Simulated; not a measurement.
Ge4Ir:
Space group P3₁21 (No. 152); a = b = 6.1991 Å, c = 7.7924 Å, α = β = 90.00°, γ = 120.00°

```tsv
atom	site	symmetry	x	y	z
Ge	3a	.2.	0.3816	0.3816	0.0000
Ge	3a	.2.	0.9178	0.9178	0.0000
Ge	6c	1	0.2208	0.4850	0.4480
Ir	3b	.2.	0.6848	0.6848	0.5000
```

Relaxed at zero pressure with DFT-PBEsol with PAW potentials.

### Question
The volume is lowered by 3 % and shape and atoms relax at that volume. What pressure results, and how do the axes share the change?

### Answer
4.0 GPa; a -1.1 %, b -1.1 %, c -0.8 %; the energy rises by 6 meV/atom.

### Question
Give the new structure.

### Answer

Space group P3₁21 (No. 152); a = 6.131 Å, b = 6.131 Å, c = 7.726 Å, α = 90.00°, β = 90.00°, γ = 120.00°

```
atom  site  symmetry       x       y       z
----  ----  --------  ------  ------  ------
Ge      3a       .2.  0.3818  0.3818  0.0000
Ge      3a       .2.  0.9145  0.9145  0.0000
Ge      6c         1  0.2201  0.4854  0.4484
Ir      3b       .2.  0.6854  0.6854  0.5000
```

The phase is kept; no other phase was compared at this pressure.

Space group P3_121. The first step of the workflow began from a Materials Project structure, measured or hypothetical; the Crystallography Open Database copy checked does not list it. Whether it is the stable phase at ambient conditions was not checked. Symmetry was held in the PBEsol relaxation; its stability against distortions is not shown here. The run is not spin-polarised. Scalar-relativistic: spin–orbit coupling is off unless named, which matters more the heavier the elements.

Potentials: the later of the program's two PAW sets.
